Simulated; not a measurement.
Starting cell, TaAgO3 (space group R-3c):

```
TaAgO3
1.0
    2.70645     1.56257     4.57259
   -2.70645     1.56257     4.57259
    0.00000    -3.12514     4.57259
Ta O Ag
2 6 2
Cartesian
  0.00000   0.00000   6.85888
  0.00000   0.00000   0.00000
  0.40362  -1.56257   5.71573
  1.15142   1.13083   5.71573
 -1.55503   0.43174   5.71573
 -1.15142  -1.13083   8.00203
 -0.40362   1.56257   8.00203
  1.55503  -0.43174   8.00203
  0.00000   0.00000  10.28832
  0.00000   0.00000   3.42944
```

The atoms are displaced by Q × the pattern below (from a DFPT mode at Γ, largest move 1; Q in Å), at fixed cell. It is one choice among 2 degenerate patterns.

```tsv
atom	x	y	z
Ta1	0.093	-0.371	0.000
Ta2	0.093	0.371	0.000
O3	1.000	0.000	0.000
O4	0.045	-0.551	-0.792
O5	0.045	0.551	0.792
O6	0.045	-0.551	-0.792
O7	1.000	0.000	0.000
O8	0.045	0.551	0.792
Ag9	-0.318	0.000	0.000
Ag10	-0.318	0.000	0.000
```

These are LDA (plane waves to 420 eV, PAW, scalar-relativistic) values and carry that method's errors. k mesh 8×8×8 (Γ-centred), Fermi-Dirac smearing 0.05 eV. E stands for the smeared free energy. Spin-orbit coupling is left out, though Ta is heavy. TaAgO3 is run without spin polarisation. TaAgO3 was relaxed with its symmetry unable to fall. The relaxation of TaAgO3 began in R3c and ended in this group. The zero of ΔE is the undisplaced structure.

| Q (Å) | ΔE (meV/cell) |
|---|---|
| -0.100 | 128.0 |
| -0.067 | 55.8 |
| -0.033 | 13.8 |
| 0.000 | 0.0 |
| 0.033 | 13.8 |
| 0.067 | 55.8 |
| 0.100 | 128.0 |

Q: Which DFPT wavenumber at Γ belongs to this mode?
(A) 271 cm⁻¹
(B) 49 cm⁻¹
(C) 201 cm⁻¹
(D) 317 cm⁻¹

A: C, 201 cm⁻¹. The curvature of the scan gives 201 cm⁻¹

(For displaced atoms, the force is minus the slope of the energy, and its curvature is a force constant, which sets phonon frequencies.)
